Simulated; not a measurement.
hypothetical SnO₂ (space group P4_2/nmc)

```
CELL_PARAMETERS angstrom
      7.18541     0.00000     0.00000
      3.59271     3.59271     0.00000
      0.00000     0.00000     5.53234
ATOMIC_POSITIONS crystal
  Sn 0.00000 0.00000 0.00000
  Sn 0.50000 0.00000 0.00000
  Sn 0.00000 0.50000 0.50000
  Sn 0.50000 0.50000 0.50000
  O  0.75000 0.50000 0.17682
  O  0.25000 0.50000 0.17682
  O  0.75000 0.50000 0.67682
  O  0.25000 0.50000 0.67682
  O  0.25000 0.00000 0.32318
  O  0.75000 0.00000 0.32318
  O  0.25000 0.00000 0.82318
  O  0.75000 0.00000 0.82318
```

The atoms are displaced by Q × the pattern below (from a DFPT mode at M = (0.5, 0.5, 0.0), largest move 1; Q in Å), at fixed cell. It is one choice among 2 degenerate patterns. (q is in reciprocal vectors of the primitive cell; the cell shown is doubled to hold the pattern.)

```csv
atom,x,y,z
Sn1,0.000,0.000,-0.003
Sn2,0.000,0.000,0.003
Sn3,0.000,0.000,-0.643
Sn4,0.000,0.000,0.643
O5,1.000,-0.002,0.000
O6,-1.000,0.002,0.000
O7,0.509,-0.005,0.000
O8,-0.509,0.005,0.000
O9,0.005,-0.509,0.000
O10,-0.005,0.509,0.000
O11,0.002,-1.000,0.000
O12,-0.002,1.000,0.000
```

Level of theory: PBE (plane waves to 420 eV, PAW, scalar-relativistic). k mesh 9×9×6 (Γ-centred), Fermi-Dirac smearing 0.05 eV. SnO2 was placed on the given prototype; in this space group it isn't among the measured cells at hand, so it is a hypothetical phase, unless it forms under other conditions; the measured ambient cells at hand have space group No. 136. SnO2 was relaxed with its symmetry unable to fall.

```csv
Q (Å),−dE/dQ from forces (eV/Å)
-0.660,…
-0.550,…
-0.440,8.086
-0.330,1.230
-0.220,-1.328
-0.110,-1.305
0.000,0.000
0.110,1.305
0.220,1.328
0.330,-1.230
0.440,-8.086
0.550,…
0.660,…
```

**Question.** Complete the blanks.

**Answer.** 
- -0.660, −dE/dQ from forces (eV/Å): 47.394
- -0.550, −dE/dQ from forces (eV/Å): 21.937
- 0.550, −dE/dQ from forces (eV/Å): -21.937
- 0.660, −dE/dQ from forces (eV/Å): -47.394

(For displaced atoms, the force is minus the slope of the energy, and its curvature is a force constant, which sets phonon frequencies.)
